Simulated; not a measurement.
Consider the following.

SrMoO4:
```cif
data_Mo4O16Sr4
_chemical_formula_sum 'Sr4 Mo4 O16'
_space_group_name_H-M_alt 'I41/a :1'
_space_group_IT_number 88
_space_group_name_Hall 'I 4bw -1bw'
_cell_length_a 5.38226
_cell_length_b 5.38226
_cell_length_c 11.89936
_cell_angle_alpha 90.000
_cell_angle_beta 90.000
_cell_angle_gamma 90.000
loop_
_space_group_symop_operation_xyz
  'x, y, z'
  '-y, x+1/2, z+1/4'
  '-x+1/2, -y+1/2, z+1/2'
  'y+1/2, -x, z+3/4'
  '-x, -y+1/2, -z+1/4'
  'y, -x, -z'
  'x+1/2, y, -z+3/4'
  '-y+1/2, x+1/2, -z+1/2'
  'x+1/2, y+1/2, z+1/2'
  '-y+1/2, x, z+3/4'
  '-x, -y, z'
  'y, -x+1/2, z+1/4'
  '-x+1/2, -y, -z+3/4'
  'y+1/2, -x+1/2, -z+1/2'
  'x, y+1/2, -z+1/4'
  '-y, x, -z'
loop_
_atom_site_label
_atom_site_type_symbol
_atom_site_symmetry_multiplicity
_atom_site_Wyckoff_symbol
_atom_site_fract_x
_atom_site_fract_y
_atom_site_fract_z
_atom_site_occupancy
Sr1 Sr 4 a 0.00000 0.00000 0.00000 1
Mo1 Mo 4 b 0.00000 0.00000 0.50000 1
O1 O 16 f 0.26293 0.36029 0.08224 1
```
(The calculation used a cell of 12 atoms; values per cell refer to that cell.)

This is the PBEsol-relaxed structure.

Problem. All from PBEsol (plane waves, PAW), unless another level is named. Predict the electronic dielectric constant ε∞ (DFPT).

Solution. 3.74 (xx = yy), 3.77 (zz).

Problem. And the Born charges (a third of the trace)?

Solution. Sr +2.93, Mo +4.18, O -1.78 e.

Problem. Give the static dielectric constant ε0 (ions relaxed, cell fixed).

Solution. 10.7 (xx = yy), 8.55 (zz).

Space group I4_1/a. The workflow started from a Materials Project entry (that database holds measured and hypothetical structures alike); the Crystallography Open Database files this formula in space group No. 88, but the cells were not matched. Its standing as an ambient phase is unchecked. The cell was relaxed with PBEsol under the symmetry of its start; its stability against distortions is not shown here. No spin polarisation was allowed. No Hubbard U is applied. Spin–orbit coupling is left out wherever it is not named.

Potentials: the later of the program's two PAW sets.
